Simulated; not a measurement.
An input:

Input:
```yaml
crystal:
  lattice:
    - [5.0978884292, 0.0, 0.0]
    - [0.0, 5.0978884292, 0.0]
    - [0.0, 0.0, 5.0978884292]
  atoms:
    - { symbol: La, position: [0.5, 0.5, 0.0] }
    - { symbol: La, position: [0.0, 0.5, 0.5] }
    - { symbol: La, position: [0.5, 0.0, 0.5] }
    - { symbol: Al, position: [0.0, 0.0, 0.0] }
    - { symbol: N, position: [0.5, 0.5, 0.5] }
kpoints:
  mp_grid: { grid: [8, 8, 8] }
  band_path:
    path:
      - [[0.0, 0.0, 0.0], [0.0, 0.5, 0.0], [0.5, 0.5, 0.0], [0.0, 0.0, 0.0], [0.5, 0.5, 0.5], [0.0, 0.5, 0.0]]  # Γ-X-M-Γ-R-X
      - [[0.5, 0.5, 0.5], [0.5, 0.5, 0.0]]  # R-M
    npoints: 18
hamiltonian:
  xc: r2scan
  pseudopotentials: { paw: { folder: ./paw }, kind: paw }
scf:
  n_extra_bands: 10
  convergence: { dr2_threshold: 0.0000000001 }
  occupations: { method: gaussian, width: 0.05 }
checkpoint: { write: metal.run }
output:
  forces: true
  stress: true
  eigenvalues: true
  cutoff_correction: 700 eV
  dos:
    e_range: [-15.0, 12.0]
    de: 0.05
    nscf_kmesh: { grid: [12, 12, 12] }
    projected: { site_lists: { cell: [Al, La, N] } }
```

How many symmetry operations and irreducible k-points will the run report?

48 operations, 35 of 512 k-points.

With a cutoff of 500 eV, how many plane waves at Γ?

3407.

It took very roughly 60 core-seconds on shared server cores.

Space group Pm-3m (anti-perovskite). The workflow started from a Materials Project entry (that database holds measured and hypothetical structures alike); the Crystallography Open Database copy checked does not list it. Its standing as an ambient phase is unchecked. The cell was relaxed with r²SCAN under the symmetry of its start; its stability against distortions is not shown here. With an odd number of electrons in the cell and no spin polarisation, the count alone makes it a metal. Scalar-relativistic: spin–orbit coupling is off unless named, which matters more the heavier the elements.

Potentials: the earlier of the program's two PAW sets. The files were generated under PBE; for other functionals the program regenerates the frozen cores, and for LDA and PBEsol the local potential too.

The program is a plane-wave DFT code.
